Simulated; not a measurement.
According to r²SCAN (plane waves, PAW), AlBW in the orthorhombic phase (Cmcm; W on 4c, Al on 4c, B on 4c) relaxes to a = 3.200 Å, b = 13.919 Å, c = 3.107 Å. Against the elements it lies at -32 kJ/mol-atom, with no fitted shifts.

Electronic character: metallic (no gap).

An equation-of-state fit gives a bulk modulus of 242 GPa. Bader charges are W -0.52, Al +1.49, B -0.98 e.

The measured cell (COD 4343329, doi:10.1021/acs.inorgchem.5b00049; 293 K, pressure taken as ambient) has 11.51 Å³ per atom; the computed volume differs by 0.2 %, which includes thermal expansion and zero-point motion.

The workflow started from an entry of the Crystallography Open Database (COD, 293 K). Its standing as an ambient phase is unchecked. Symmetry was held in the r²SCAN relaxation; its stability against distortions is not shown here. The run is not spin-polarised. The references are the lowest solids computed at this level, not always the standard phases. Spin–orbit coupling is left out wherever it is not named.

Potentials: the later of the program's two PAW sets.
